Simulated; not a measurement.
Al₂O₃:
```cif
data_Al4O6
_chemical_formula_sum 'Al4 O6'
_space_group_name_H-M_alt 'P 1'
_space_group_IT_number 1
_cell_length_a 5.13898
_cell_length_b 5.13898
_cell_length_c 5.13898
_cell_angle_alpha 55.346
_cell_angle_beta 55.346
_cell_angle_gamma 55.346
loop_
_space_group_symop_operation_xyz
  'x, y, z'
loop_
_atom_site_label
_atom_site_type_symbol
_atom_site_fract_x
_atom_site_fract_y
_atom_site_fract_z
_atom_site_occupancy
Al1 Al 0.14794 0.14794 0.14794 1
Al2 Al 0.85206 0.85206 0.85206 1
Al3 Al 0.35206 0.35206 0.35206 1
Al4 Al 0.64794 0.64794 0.64794 1
O1 O 0.94417 0.55583 0.25000 1
O2 O 0.05583 0.44417 0.75000 1
O3 O 0.25000 0.94417 0.55583 1
O4 O 0.75000 0.05583 0.44417 1
O5 O 0.55583 0.25000 0.94417 1
O6 O 0.44417 0.75000 0.05583 1
```

Relaxed with PBEsol.

Task: Which orbitals make up the states near the band edges at the PBEsol level (PAW)?

Result: Top 1 eV of the valence band: O 2p 96 %. Bottom 1 eV of the conduction band: Al 3s 40 %, O 2s 39 %, Al 3p 14 %, O 2p 7 %. Projections are on Löwdin-orthogonalised atomic valence shells; empty p or d shells of many metals are not among them.

Task: Tabulate the density of states.

Result: States/eV per cell of 10 atoms, in 0.25 eV bins, energy from the valence-band maximum.

```csv
E (eV),total,O 2p,Al 3p,Al 3s
-7.10,0.00,0.00,0.00,0.00
-6.85,0.18,0.14,0.00,0.04
-6.60,1.15,0.86,0.05,0.23
-6.35,2.63,1.94,0.20,0.44
-6.10,5.87,4.32,0.49,0.89
-5.85,5.00,3.70,0.44,0.69
-5.60,4.57,3.39,0.46,0.54
-5.35,3.05,2.27,0.27,0.34
-5.10,4.66,3.49,0.69,0.27
-4.85,4.10,3.11,0.64,0.19
-4.60,2.91,2.25,0.49,0.09
-4.35,4.31,3.36,0.68,0.11
-4.10,5.53,4.35,0.80,0.14
-3.85,4.57,3.60,0.61,0.13
-3.60,2.99,2.36,0.40,0.07
-3.35,4.04,3.28,0.47,0.09
-3.10,3.81,3.16,0.41,0.10
-2.85,3.79,3.18,0.36,0.12
-2.60,4.64,3.95,0.44,0.13
-2.35,7.68,6.64,0.69,0.18
-2.10,6.18,5.48,0.43,0.12
-1.85,6.62,6.02,0.37,0.08
-1.60,7.57,6.97,0.39,0.05
-1.35,11.46,10.78,0.40,0.07
-1.10,6.78,6.43,0.19,0.03
-0.85,8.42,8.01,0.22,0.04
-0.60,8.74,8.36,0.20,0.04
-0.35,9.33,8.95,0.17,0.08
-0.10,3.42,3.33,0.04,0.02
0.15,0.00,0.00,0.00,0.00
0.40,0.00,0.00,0.00,0.00
0.65,0.00,0.00,0.00,0.00
0.90,0.00,0.00,0.00,0.00
1.15,0.00,0.00,0.00,0.00
1.40,0.00,0.00,0.00,0.00
1.65,0.00,0.00,0.00,0.00
1.90,0.00,0.00,0.00,0.00
2.15,0.00,0.00,0.00,0.00
2.40,0.00,0.00,0.00,0.00
2.65,0.00,0.00,0.00,0.00
2.90,0.00,0.00,0.00,0.00
3.15,0.00,0.00,0.00,0.00
3.40,0.00,0.00,0.00,0.00
3.65,0.00,0.00,0.00,0.00
3.90,0.00,0.00,0.00,0.00
4.15,0.00,0.00,0.00,0.00
4.40,0.00,0.00,0.00,0.00
4.65,0.00,0.00,0.00,0.00
4.90,0.00,0.00,0.00,0.00
5.15,0.00,0.00,0.00,0.00
5.40,0.00,0.00,0.00,0.00
5.65,0.00,0.00,0.00,0.00
5.90,0.00,0.00,0.00,0.00
6.15,0.03,0.00,0.00,0.02
6.40,0.09,0.00,0.01,0.04
6.65,0.14,0.01,0.02,0.06
6.90,0.19,0.02,0.03,0.07
7.15,0.25,0.03,0.05,0.08
7.40,0.31,0.04,0.07,0.09
7.65,0.38,0.05,0.09,0.10
7.90,0.47,0.07,0.13,0.11
8.15,0.57,0.09,0.16,0.13
8.40,0.71,0.11,0.22,0.14
8.65,0.89,0.15,0.29,0.17
8.90,1.30,0.20,0.46,0.24
9.15,2.55,0.30,0.98,0.53
9.40,4.19,0.45,1.56,1.00
9.65,5.13,0.56,1.82,1.27
9.90,4.35,0.49,1.59,1.11
10.15,4.92,0.54,1.73,1.39
10.40,4.84,0.54,1.58,1.54
10.65,4.64,0.50,1.62,1.36
10.90,3.99,0.42,1.46,1.08
```

Space group R-3c (corundum). The PBEsol relaxation kept the symmetry of its start.

Potentials: the earlier of the program's two PAW sets. The files were generated under PBE; for other functionals the program regenerates the frozen cores, and for LDA and PBEsol the local potential too.
